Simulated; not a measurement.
ZnS in space group R3m (No. 160; Pearson symbol hR6) under volume change, the unnamed program at the PBE level (PAW), shape and atoms relaxed at each volume.

```
V (Å³/atom)  E − E(relaxed) (meV/atom)  P (GPa)  gap on the k-mesh (eV)
-----------  -------------------------  -------  ----------------------
18.361                            41.9     8.05                    2.47
18.966                            17.5     4.91                    2.33
19.571                             4.1     2.26                    2.19
20.177                             0.0     0.00                    2.06
20.782                             ___      ___                     ___
21.387                             ___      ___                     ___
21.993                            30.2    -4.93                    1.69
```

### Question
Some entries are withheld; supply them.

### Answer

- 20.782, E − E(relaxed) (meV/atom): 3.7
- 20.782, P (GPa): -1.92
- 20.782, gap on the k-mesh (eV): 1.93
- 21.387, E − E(relaxed) (meV/atom): 14.1
- 21.387, P (GPa): -3.55
- 21.387, gap on the k-mesh (eV): 1.81

### Question
What does a third-order Birch–Murnaghan fit give for V₀, B₀ and B′?

### Answer
V₀ = 20.18 Å³/atom, B₀ = 69.2 GPa, B′ = 4.4.

### Question
How does the gap respond to pressure near equilibrium?

### Answer
dE_g/d ln V ≈ -4.3 eV, so dE_g/dP = −(dE_g/d ln V)/B₀ ≈ 63 meV/GPa (for the gap sampled on this mesh).

The first step of the workflow began from a Materials Project structure, measured or hypothetical; the Crystallography Open Database files this formula in space group No. 160, but the cells were not matched. It is not the phase usual at ambient conditions (space group No. 186, 216). The PBE relaxation kept the symmetry of its start; its stability against distortions is not shown here.

Potentials: the later of the program's two PAW sets.
